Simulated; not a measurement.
## ThP in the rocksalt structure

The computed numbers are results of LDA, scalar-relativistic (no spin polarisation) in a plane-wave PAW code at 420 eV, 10×10×10 k-mesh, Gaussian smearing of 0.05 eV. The datasets are the program's generated set soft_2.

```yaml
crystal:
  lattice:
    - [0.00000, 2.88739, 2.88739]
    - [2.88739, 0.00000, 2.88739]
    - [2.88739, 2.88739, 0.00000]
  atoms:
    - { symbol: Th, position: [0.50000, 0.50000, 0.50000] }
    - { symbol: P, position: [0.00000, 0.00000, 0.00000] }
```

The start was a prototype's sites filled with these elements; the Crystallography Open Database holds the compound in this structure.

The cell has space group Fm-3m (read at 0.01 Å). In it the stress is 0.00, 0.00, 0.00, 0.00, 0.00, 0.00 GPa and the largest force component 0.000 eV/Å. Each change below starts from this cell, without further relaxation. Stress is in GPa, positive in compression, in the order xx, yy, zz, yz, xz, xy; energies are counted from the cell above and are free energies with the smearing's entropy, which match forces and stress in a metal.

Q: What happens when atom 2 (P) is moved by 0.20 Å along x?

A: The energy changes by 174.3 meV per cell, and the force on it along the shift is -1.801 eV/Å (−F/u = 9.00 eV/Å²). Stress: 4.93, -0.16, -0.16, 0.00, 0.00, 0.00.
```tsv
atom	Fx (eV/Å)	Fy	Fz
Th1	1.801	0.000	0.000
P2	-1.801	0.000	0.000
```
In a harmonic crystal the energy would rise by −½F·u = ½ × 9.00 × 0.20² eV = 180.1 meV, close to the run's value; the rest is anharmonic or numerical.

Q: What stress follows from an engineering strain of 3 % in xx, atoms carried along?

A: -7.51, -1.08, -1.08, 0.00, 0.00, 0.00 GPa; the energy changes by 36.0 meV per cell.
The change of the stress over the strain gives a clamped-atom stiffness of about 250 GPa for this component, a secant value that lies under the elastic constant in tension and over it in compression, by several per cent for each per cent of strain.
In a harmonic crystal the energy would rise by V(½Cε² − σ₀ε), with σ₀ the stress of the unstrained cell, = 33.8 meV, close to the run's value; the rest has the sign of the anharmonic part, which a secant stiffness overstates.

No spin–orbit coupling, a notable omission for heavy elements. The cell is a metal with an odd number of electrons, and spin polarisation wasn't tried.

Cost: 3 timed runs behind this (LDA single point; inputs of 2 atoms) took 4.4 to 8.1 s of wall time each, on 4 threads of Arm Neoverse N1. Launch command: `dft run input.yaml --threads 4 --pin off --max-ram 4096MiB --backend cpu --events-out ev --progress --plain --runs-dir out`. The hosts were shared, and the program was a development build.
